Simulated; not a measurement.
AlN:
Space group Fm-3m (No. 225); a = b = c = 4.0377 Å, α = β = γ = 90.00°

| atom | site | symmetry | x | y | z |
|---|---|---|---|---|---|
| Al | 4b | m-3m | 0.5000 | 0.5000 | 0.5000 |
| N | 4a | m-3m | 0.0000 | 0.0000 | 0.0000 |
(The calculation used a cell of 2 atoms; values per cell refer to that cell.)

Relaxed with r²SCAN.

Problem. Decompose the optical modes at the zone centre into irreducible representations, and say which are infrared and Raman allowed.

Solution. Point group m-3m: Γ_opt = T1u. Infrared: T1u. Raman: none.

Problem. Assign frequencies (DFPT, r²SCAN in a plane-wave PAW code; without the LO–TO term).

Solution. T1u 466 cm⁻¹.

This is a known high-pressure phase of the composition, computed here at zero pressure and temperature. The r²SCAN relaxation kept the symmetry of its start; phonons on a q-mesh show no instability.

Potentials: the later of the program's two PAW sets.
